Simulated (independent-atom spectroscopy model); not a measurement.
# X-ray reflectivity of WO₃ / MgO

Calculated: specular X-ray reflectivity by Parratt recursion with Névot-Croce roughness and Henke factors; no beam divergence or background; θ is the grazing angle of incidence, not 2θ. Photon energy 10000 eV; layers from the top.

```
layer  density (g/cm³)  thickness (nm)  roughness of its top (nm)
  WO₃             6.45            6.21                       0.93
  MgO             3.58       substrate                       0.56
```

```
θ (°)  log₁₀ R
  0.1    -0.02
 0.15    -0.03
  0.2    -0.05
 0.25    -0.57
  0.3    -0.95
 0.35    -1.29
  0.4    -1.63
 0.45    -1.99
  0.5    -2.39
 0.55    -2.83
  0.6    -3.30
 0.65    -3.62
  0.7    -3.65
 0.75    -3.62
  0.8    -3.64
 0.85    -3.72
  0.9    -3.87
 0.95    -4.07
    1    -4.35
 1.05    -4.73
  1.1    -5.25
 1.15    -6.16
  1.2    -6.88
 1.25    -5.96
  1.3    -5.69
 1.35    -5.62
  1.4    -5.66
 1.45    -5.77
  1.5    -5.95
 1.55    -6.19
  1.6    -6.47
 1.65    -6.79
  1.7    -7.06
 1.75    -7.19
  1.8    -7.22
 1.85    -7.23
  1.9    -7.27
 1.95    -7.35
    2    -7.46
 2.05    -7.61
  2.1    -7.77
 2.15    -7.93
  2.2    -8.10
 2.25    -8.25
  2.3    -8.39
 2.35    -8.51
  2.4    -8.64
 2.45    -8.77
  2.5    -8.90
```

The reflectivity stays below one half from 0.25° on. Away from its ends the grid shows 2 minima deeper than 0.02 in log₁₀ R, and log₁₀ R is -8.9 at 2.5°.
